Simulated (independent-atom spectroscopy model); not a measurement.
# Angle-resolved photoemission from 8.1 nm CaF₂ on GaN

Model calculation of the angle-resolved photoelectron peak ratio of a uniform film on a substrate, with effective attenuation lengths from TPP-2M inelastic mean free paths (nominal band gaps) corrected for elastic scattering by the single-scattering albedo, Dirac-Hartree-Slater cross sections, magic-angle geometry in the dipole approximation. Angles are from the surface normal. Film CaF₂ (3.13 g/cm³) on GaN (6.15 g/cm³), photon energy 1253.6 eV, peaks F 1s (film) and Ga 3p3/2 (substrate).

Attenuation lengths: 1.56 nm for the film peak in the film, 2.86 nm for the substrate peak in the film and 1.76 nm in the substrate.

The ratio is R = R∞·[1 − exp(−d/(L_f cos θ))]/exp(−d/(L_s cos θ)), with L_f and L_s the first two lengths and R∞ = 2.147 the ratio of the bulk signals, which holds the third.

```
emission angle (°)  film/substrate ratio
                 0                  36.4
                10                  38.0
                20                  43.7
                30                  56.6
                40                  86.9
                45                   118
                50                   177
```
